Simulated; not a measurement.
NbTe4Mo and its competing phases

These are results of DFT PBE, scalar-relativistic, plane waves, PAW, not measurements. Settings: cutoff 420 eV, Γ-centred meshes spaced at most about 0.3 Å⁻¹, and about 0.25 Å⁻¹ or finer for metals (2π included), Gaussian smearing. Spin is collinear in cells that carry moments; the others ran without spin or lost their moments.

The zero of energy is the elements' standard structures at the same level; no fitted shifts are applied.

These are static total energies at zero pressure. The k mesh leaves some 4 meV/atom of noise in the energy of each metallic cell. No dispersion correction is applied, so the spacing and binding between layers, chains or molecules are poorly described (NbTe4Mo P-6m2, Te2Mo P6_3/mmc, NbTe2 C2/m). These runs have no spin–orbit coupling, which can matter for Te. The reference form of Te is held partly by dispersion forces, which this level lacks. The magnetic state reached may not be the lowest.

The competitors are the elements and 10 reference phases of this chemical system (from databases or known types, among them Nb2Te3, Nb3Te, Nb3Te4, Nb5Te4, NbTe, NbTe2, NbTe4, Te2Mo), relaxed at the same level; other known phases may be missing.

The candidate was reached from: Nb/Mo ordered on a cell of Te2Mo.

```cif
data_structure
_symmetry_space_group_name_H-M 'P-6m2'
_symmetry_Int_Tables_number 187
_cell_length_a 3.6163
_cell_length_b 3.6163
_cell_length_c 17.1563
_cell_angle_alpha 90.000
_cell_angle_beta 90.000
_cell_angle_gamma 120.000
_cell_volume 194.31
loop_
_atom_site_label
_atom_site_type_symbol
_atom_site_symmetry_multiplicity
_atom_site_Wyckoff_symbol
_atom_site_fract_x
_atom_site_fract_y
_atom_site_fract_z
_atom_site_occupancy
Nb1 Nb 1 a 0.00000 0.00000 0.00000 1
Te1 Te 2 h 0.33333 0.66667 0.39588 1
Te2 Te 2 h 0.33333 0.66667 0.89051 1
Mo1 Mo 1 b 0.00000 0.00000 0.50000 1
```

Q: Into what would it decompose?

A: Its formation energy is -0.340 eV/atom. The lowest competing mixture at this composition is this:

```tsv
phase	space group	source	share of atoms	ΔE_f (eV/atom)
Te2Mo	P6_3/mmc (No. 194)	Materials Project	0.5000	-0.267
NbTe2	C2/m (No. 12)	COD	0.5000	-0.462
```

The mixture lies at -0.365 eV/atom, and the candidate lies 25 meV/atom above it (24 meV/atom from unrounded values). The candidate matches no cell in the subsets of the Crystallography Open Database and the Materials Project at hand. Such a margin is small enough for a metastable phase. Checks: no imaginary mode at Γ (other wave vectors untested). It carries parallel moments up to 0.3 μB.
